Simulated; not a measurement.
**Hole mass against gap: a fit and a prediction**

The table holds gap and hole mass of 7 crystals, one entry left out.

Levels of theory: gap: HSE06, from the band-transport run; hole mass: HSE06, conductivity mass at 300 K from full bands, harmonic mean over directions. Band-transport values of all rows: cell and atoms relaxed with PBEsol.

Spin–orbit coupling is left out unless named; in separate runs it moves the gap by AlAs −0.10 eV (PBEsol), GaAs −0.10 eV (r²SCAN), GaSb −0.21 eV (r²SCAN); it moves the gap of InP, GaP by under 0.05 eV.

```
crystal             E_g (eV)  hole mass (mₑ)
------------------  --------  --------------
InP (zinc blende)       1.45             [?]
GaP (zinc blende)       2.25            0.41
AlAs (zinc blende)      2.09            0.50
AlP (zinc blende)       2.28            0.58
GaAs (zinc blende)      1.40            0.36
GaSb (zinc blende)      0.85            0.28
Si (diamond type)       1.13            0.32
```

**Question.** Fit ln(hole mass) = c + k × ln(gap) by least squares to the 6 complete rows, with the units of the table, and predict the withheld value.

**Answer.** Logarithms (x, y): GaP (0.811, −0.892); AlAs (0.737, −0.693); AlP (0.824, −0.545); GaAs (0.336, −1.022); GaSb (−0.163, −1.273); Si (0.122, −1.139). Means: x̄ = 0.444, ȳ = −0.927. Sums of products about the means: Sxx = 0.8487, Sxy = 0.5151. Slope k = 0.5151/0.8487 = 0.607; intercept c = −0.927 − (0.607) × 0.444 = −1.197; r² = 0.83. For InP, x = 0.372, so y = −1.197 + (0.607) × 0.372 = −0.971 and hole mass = e^(−0.971) = 0.38 mₑ.

Against the calculation: The calculation gives 0.46 mₑ, 21 % above the estimate. The fitted rows scatter by 13 % (standard error of the fit), so this miss is up to twice the scatter, in the logarithm; the row farthest from the line is GaP. The usual reason for the trend: wider gaps weaken the mixing of valence and conduction states, and small anions give narrow p bands. The line is a summary of these rows, no law.

HSE06 gaps come from coarse meshes and special points. Where several phases of a formula are at hand, those over 0.1 eV/atom above the lowest were not drawn (by r²SCAN where it compared them, else by the largest value; a layered or molecular lowest phase counts only with a dispersion term); other phases could lie lower still. Crystals of Pb, Bi, Tl or Hg, those whose gap spin–orbit coupling moves by over 0.3 eV, and those of Te, I or Sb with no such test at hand were not drawn. The rows are a sample with a lean to familiar crystals, kept because the fitted rows follow a line with r² over 0.75 in the expected sense, which many samples do not; the withheld row is never an end of the range. Limits of the draw: gap over 0.5 eV, mass under 8 mₑ; for masses, a gap over 0.5 eV at their level and directions within a factor of 2; no unfamiliar magnets, and cubic perovskites only if shown or known to be stable. As a rule kept out of such tables: 4f compounds, open-shell compounds run without a Hubbard term, cells found unstable in the tests at hand, cells close to a higher symmetry, and runs set to a pressure or over 12 % in volume from the crystal's fullest run.
